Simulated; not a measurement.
Input file for the program:

Input:
```yaml
crystal:
  lattice:
    - [4.7842549827, 0.0, 0.0]
    - [-2.3921274913, 4.1432863532, 0.0]
    - [0.0, 0.0, 3.9095754289]
  atoms:  # started spin-polarised (site moments not shown); ended ferrimagnetic
    - { symbol: Lu, position: [0.0, 0.0, 0.0] }
    - { symbol: Ni, position: [0.0, 0.5, 0.5] }
    - { symbol: Ni, position: [0.5, 0.0, 0.5] }
    - { symbol: Ni, position: [0.5, 0.5, 0.5] }
    - { symbol: Ni, position: [0.3333333333, 0.6666666667, 0.0] }
    - { symbol: Ni, position: [0.6666666667, 0.3333333333, 0.0] }
kpoints:
  mp_grid: { grid: [10, 10, 11] }
  band_path:
    path:
      - [[0.0, 0.0, 0.0], [0.5, 0.0, 0.0], [0.3333333333, 0.3333333333, 0.0], [0.0, 0.0, 0.0], [0.0, 0.0, 0.5], [0.5, 0.0, 0.5], [0.3333333333, 0.3333333333, 0.5], [0.0, 0.0, 0.5]]  # Γ-M-K-Γ-A-L-H-A
      - [[0.5, 0.0, 0.5], [0.5, 0.0, 0.0]]  # L-M
      - [[0.3333333333, 0.3333333333, 0.5], [0.3333333333, 0.3333333333, 0.0]]  # H-K
    npoints: 12
hamiltonian:
  xc: r2scan
  pseudopotentials: { kind: paw }
magnetization: { spin_polarized: true }
scf:
  n_extra_bands: 13
  convergence: { dr2_threshold: 0.0000000001 }
  occupations: { method: gaussian, width: 0.1 }
checkpoint: { write: metal.run }
output:
  forces: true
  stress: true
  eigenvalues: true
  cutoff_correction: 700 eV
  dos:
    e_range: [-15.0, 12.0]
    de: 0.05
    nscf_kmesh: { grid: [15, 15, 16] }
    projected: { site_lists: { cell: [Lu, Ni] } }
```

Output (shortened):

```
Lu: projections on atomic orbitals take those of the free atom [Kr 4d10] 4f14 5s2 5p6 5d1 6s2, of charge +0.00 (hamiltonian.pseudopotentials.projection_atoms) …
Pseudopotential: Lu, paw, valence charge 25
Pseudopotential: Ni, paw, valence charge 18
Functional definition: r2SCAN
Crystal: 6 atoms, lattice volume = 77.498 Å³
Basis set: ecut = 500 eV, 1989 PW (Γ), exchange–correlation on 144×144×120 points (64 copies of the dense FFT grid, shifted against one another)
Bands: 71, of which v1, the nominal top of the filled ones, is band 58 counted from 1 (57 counted from 0)
Symmetry: 24 space group operations
Space group: P6/mmm (ITA 191), of the structure as read, at distance tolerance 4.3e-5 Å
k-points: 84 of 1100
SCF iter   1: F=—  HF=-43970.259397 eV  |F-HF|=—  |Δ(HF+E_count)|=         —  Δρ=9.24e-2 (↑6.27e-2 ↓9.24e-2)  dr2=1.27e1  dr2_τ=5.90e-2  dr2_m=1.90e-1  M=2.367 μB ∫|m|=2.763 μB  β_m=1.00  ethr=3.10e-3  ⟨swp⟩=5.2  Hψ=51304  notcnv=0  defer=10
Mixer restart at iter 1: flushing history
preconditioner: auto → Kerker (q_TF=auto, 2.914 Å⁻¹)
spin=Collinear: Kerker preconditioning applied to the charge; magnetization (m = ρ↑ − ρ↓) channel mixes plain (no charge-response kernel on spin).
SCF iter   2: F=—  HF=-43966.096415 eV  |F-HF|=—  |Δ(HF+E_count)|=    4.16e0  Δρ=1.92e-2 (↑1.92e-2 ↓1.91e-2)  dr2=4.80e-1  dr2_τ=2.50e-2  dr2_m=2.05e-2  M=2.265 μB ∫|m|=2.915 μB  β_m=1.00  ethr=3.10e-3  ⟨swp⟩=4.2  Hψ=28568  notcnv=0  defer=910  κ⁻¹=1.0e0(r=1)
SCF iter   3: F=—  HF=-43968.120477 eV  |F-HF|=—  |Δ(HF+E_count)|=    2.02e0  Δρ=1.58e-2 (↑1.56e-2 ↓1.58e-2)  dr2=4.32e-1  dr2_τ=2.53e-3  dr2_m=1.99e-3  M=2.203 μB ∫|m|=2.975 μB  β_m=1.00  ethr=4.17e-4  ⟨swp⟩=3.1  Hψ=25653  notcnv=0  defer=929  κ⁻¹=5.7e-3(r=2)…
SCF iter   4: F=—  HF=-43970.194231 eV  |F-HF|=—  |Δ(HF+E_count)|=    2.07e0  Δρ=1.55e-2 (↑1.49e-2 ↓1.55e-2)  dr2=6.09e-1  dr2_τ=1.53e-3  dr2_m=3.22e-4  M=2.138 μB ∫|m|=3.000 μB  β_m=1.00  ethr=3.76e-4  ⟨swp⟩=3.1  Hψ=24002  notcnv=0  defer=939  κ⁻¹=1.1e-3(r=3)…
SCF iter   5: F=—  HF=-43971.462387 eV  |F-HF|=—  |Δ(HF+E_count)|=    1.27e0  Δρ=1.03e-2 (↑1.03e-2 ↓1.03e-2)  dr2=4.45e-1  dr2_τ=7.34e-4  dr2_m=6.02e-4  M=2.082 μB ∫|m|=2.958 μB  β_m=1.00  ethr=3.76e-4  ⟨swp⟩=3.0  Hψ=22627  notcnv=0  defer=939  κ⁻¹=1.4e-4(r=4)…
SCF iter   6: F=—  HF=-43971.865953 eV  |F-HF|=—  |Δ(HF+E_count)|=   4.04e-1  Δρ=6.23e-3 (↑5.21e-3 ↓6.23e-3)  dr2=8.02e-2  dr2_τ=4.87e-4  dr2_m=1.30e-3  M=2.028 μB ∫|m|=2.842 μB  β_m=1.00  ethr=3.76e-4  ⟨swp⟩=2.6  Hψ=20091  notcnv=0  defer=941  κ⁻¹=4.1e-5(r=5)…
SCF iter   7: F=—  HF=-43972.013217 eV  |F-HF|=—  |Δ(HF+E_count)|=         —  Δρ=8.88e-3 (↑8.15e-3 ↓8.88e-3)  dr2=1.46e-1  dr2_τ=3.93e-4  dr2_m=6.24e-4  M=1.979 μB ∫|m|=2.840 μB  β_m=1.00  ethr=6.97e-5  ⟨swp⟩=3.0  Hψ=24861  notcnv=0  defer=947
Mixer restart at iter 7: flushing history
SCF iter   8: F=—  HF=-43972.003977 eV  |F-HF|=—  |Δ(HF+E_count)|=   9.24e-3  Δρ=6.11e-3 (↑6.06e-3 ↓6.11e-3)  dr2=8.04e-2  dr2_τ=4.51e-4  dr2_m=1.64e-5  M=1.982 μB ∫|m|=2.839 μB  β_m=1.00  ethr=6.97e-5  ⟨swp⟩=1.2  Hψ=12332  notcnv=0  defer=946  κ⁻¹=1.0e0(r=1)
SCF iter  29: F=-43971.987122 eV  HF=-43971.987122 eV  |F-HF|=4.37e-11  |Δ(HF+E_count)|=  7.28e-12  Δρ=8.50e-8 (↑7.49e-8 ↓8.50e-8)  dr2=9.77e-12  dr2_τ=1.15e-13  dr2_m=8.42e-14  M=1.974 μB ∫|m|=2.840 μB  ethr=1.00e-12  ⟨swp⟩=12.6  Hψ=70943  notcnv=0
SCF 1 converged in 29 iterations: F = -43971.987122 eV  dr2 = 9.77e-12
Stability not checked (another_mixer)
NSCF: frozen V_eff on 111 k-points
NSCF: frozen V_eff on 243 k-points
SCF converged after 29 iterations
Magnetization: 1.9737 μB (58.4869 up, 56.5131 down)
Absolute magnetization: 2.8447 μB (∫|ρ↑−ρ↓|, with the PAW one-centre terms)
Spin contamination: 0.0872 ħ² per cell (⟨S²⟩ above its minimum at these occupations)
Per-site moments (μB) at R_I (Å): [(-0.06145091987440542, 1.1394037471300658), (0.5228351302213708, 0.9867525901818177), (0.5228351302213724, 0.9867525901818177), (0.5228351302213727, 0.9867525901818179), (0.40236932077579274, 0.9872995684793894), …
Free energy (F): -43971.987122 eV
Harris-Foulkes:  -43971.987122 eV  (|F-HF|=4.37e-11)
Internal energy: -43971.966874 eV  (E = F + TS)
E sigma→0 (E₀):  -43971.976998 eV
Entropy (-TS):   -0.020247 eV (-3.375 meV/atom)
Estimated correction to a cutoff of 700 eV: -0.011527 eV
Fermi energy:    17.781590 eV
--- Per-component energies (eV) ---
  E_band       = -1462.587673
  E_kinetic    = 1838.404483
  E_local      = -24141.512562  (includes V_loc(G=0)·N_el)
  E_nonlocal   = 3769.796415
  E_hartree    = 10167.218154
  E_xc         = -610.897886
  E_vxc        = -881.594681  (∫ρ·V_xc dr)
  E_paw        = -15605.395466  (= ΣΔE_a)
  E_vpaw       = -2442.383489  (= ΣTr[D̂ρ^β])
  E_aug_tail   = 0.001229  (compensation charges beyond the density's cutoff)
  E_vtau       = 60.264667  (kinetic-family band-sum trace: ∫τ·v_τ [+ j·A + Jᵃ·Aᵃ] dr)
  E_ewald      = -19388.758421
  E_core_change = -0.822820  (= ΣΔE_core)
  E_smearing   = -0.020247  (= −TS)
  E_closure    =  0.000000  (closes the sum)
  Σ components = -43971.987122   (vs F -43971.987122, Δ=0.00e0)
  [band-id]    e_kinetic+e_local+e_nonlocal+2·e_hartree+e_vxc+e_vpaw+e_augmentation_tail+e_vtau = -1462.587631   (vs E_band -1462.587673, Δ=4.22e-5)
--- Forces (eV/Å), atoms counted from 1 ---
  atom   1  Lu     0.00000000     0.00000000     0.00000000
  atom   2  Ni     0.00000000     0.00000000     0.00000000
  atom   3  Ni     0.00000000     0.00000000     0.00000000
  atom   4  Ni     0.00000000     0.00000000     0.00000000
  atom   5  Ni     0.00000000     0.00000000     0.00000000
  atom   6  Ni     0.00000000     0.00000000     0.00000000
  max |Σ_I F_I| component: 5.09e-17 eV/Å
--- Stress (GPa, compression-positive) ---
       -0.001264       0.000000       0.000000
        0.000000      -0.001264       0.000000
        0.000000       0.000000       0.002160
  P = ⅓ Tr σ = -0.0001 GPa (-0.001 kbar)
--- Band table (eV; the first three rows and the last of 168) ---
  k-point 0 ↑: bands = ["-89.5045", "-89.4737", "-89.4737", "-89.2051", "-89.2030", "-48.6880", "-48.5362", "-48.4991", "-48.4991", "-48.3875", "-48.3875", "-48.3769", "-48.2583", "-48.2414", "-48.2414", "-48.1701", "-48.0095", "-48.0095", "-47.9802", …
  k-point 1 ↑: bands = ["-89.5043", "-89.4737", "-89.4737", "-89.2052", "-89.2030", "-48.6911", "-48.5307", "-48.4988", "-48.4988", "-48.3889", "-48.3889", "-48.3736", "-48.2640", "-48.2414", "-48.2414", "-48.1701", "-48.0082", "-48.0082", "-47.9805", …
  k-point 2 ↑: bands = ["-89.5039", "-89.4737", "-89.4737", "-89.2056", "-89.2030", "-48.6993", "-48.5147", "-48.4980", "-48.4980", "-48.3924", "-48.3924", "-48.3652", "-48.2803", "-48.2414", "-48.2414", "-48.1701", "-48.0046", "-48.0046", "-47.9814", …
  k-point 83 ↓: bands = ["-88.6214", "-88.6176", "-88.6044", "-88.5332", "-88.5327", "-47.7047", "-47.6763", "-47.5885", "-47.5814", "-47.5795", "-47.5289", "-47.5060", "-47.5022", "-47.4903", "-47.4449", "-47.4349", "-47.4058", "-47.4011", "-47.3993", …
```

Cost: very roughly 9 core-minutes on shared cores.

The workflow started from a Materials Project entry (that database holds measured and hypothetical structures alike); the Crystallography Open Database files this formula in space group No. 191, but the cells were not matched. Its standing as an ambient phase is unchecked. The cell was relaxed with r²SCAN under the symmetry of its start; its stability against distortions is not shown here. Magnetic state: ferrimagnetic, the only order run, not a proven ground state. Other orbital occupations within this spin state were not tried. For itinerant 3d metals, meta-GGAs of the SCAN family and hybrids are commonly reported to give too large moments. Spin–orbit coupling is left out wherever it is not named.

Potentials: the later of the program's two PAW sets.

The program is a plane-wave DFT code.
